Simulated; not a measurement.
TiPbO3 (cubic perovskite)

```yaml
crystal:
  lattice:
    - [3.96654, 0.00000, 0.00000]
    - [0.00000, 3.96654, 0.00000]
    - [0.00000, 0.00000, 3.96654]
  atoms:
    - { symbol: Pb, position: [0.00000, 0.00000, 0.00000] }
    - { symbol: Ti, position: [0.50000, 0.50000, 0.50000] }
    - { symbol: O, position: [0.00000, 0.50000, 0.50000] }
    - { symbol: O, position: [0.50000, 0.50000, 0.00000] }
    - { symbol: O, position: [0.50000, 0.00000, 0.50000] }
```

In each cell atom 5 (O, nearest neighbour Ti at 1.983 Å; its periodic images, 4.0 Å or more away, move with it) moves by s·(0.577, 0.577, 0.577) (along Cartesian [111]), the rest being held.

These are PBE (plane waves to 420 eV, PAW, scalar-relativistic) values and carry that method's errors. k mesh 7×7×7 (Γ-centred), Fermi-Dirac smearing 0.05 eV. E stands for the smeared free energy. Spin-orbit coupling is left out, though Pb is heavy. The PAW data are the program's earlier set. This is a high-temperature form of TiPbO3. TiPbO3 is run without spin polarisation. TiPbO3 was relaxed with its symmetry unable to fall. ΔE is measured from the undisplaced structure.

The scan covers s from -0.200 to 0.200 Å in 11 points.

### Question
Is this a single well or a double well?

### Answer
A single well with its minimum at or next to zero displacement.

### Question
Is the energy the same for equal positive and negative displacements?

### Answer
Even: the same for both signs. With its periodic images moving along, the atom's site symmetry in this cell is 4/mmm.

### Question
What is the force constant k = d²E/ds² of this move at s = 0?

### Answer
4.64 eV/Å².

(A displaced cell: forces are minus the slopes of the energy, force constants its curvatures, and phonons follow from these.)
